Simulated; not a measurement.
In PBEsol in a plane-wave PAW code, SiCO₄ in the tetragonal phase (I-4; Si on 2a, C on 2c, O on 8g) relaxes to a = 4.378 Å, c = 6.549 Å. Si has 4 nearest neighbours from 1.63 Å (tetrahedral); C has 4 nearest neighbours from 1.38 Å (tetrahedral). Against the elements it lies at -1.87 eV/atom, with no fitted shifts.

It is gapped at this level: 6.96 eV (indirect). The valence maximum lies at M and the conduction minimum at Γ. The electron mass is 0.56 mₑ (isotropic).

The bulk modulus is 63.7 GPa. Perturbation theory gives ε∞ = 2.72 (xx = yy), 2.73 (zz). Letting the ions move raises it to ε0 = 4.89 (xx = yy), 5.28 (zz). Born charges are Si +3.43, C +2.90, O -1.58 e. Without the LO–TO term the highest mode at Γ lies at 1085 cm⁻¹.

The start of the workflow was typed in or built on a structure type; neither database checked (COD, Materials Project) lists it. Its standing as an ambient phase is unchecked. The cell was relaxed with PBEsol under the symmetry of its start; its stability against distortions is not shown here. The references are the lowest solids computed at this level, not always the standard phases (solids in place of the gases).

Potentials: the earlier of the program's two PAW sets. The files were generated under PBE; for other functionals the program regenerates the frozen cores, and for LDA and PBEsol the local potential too.
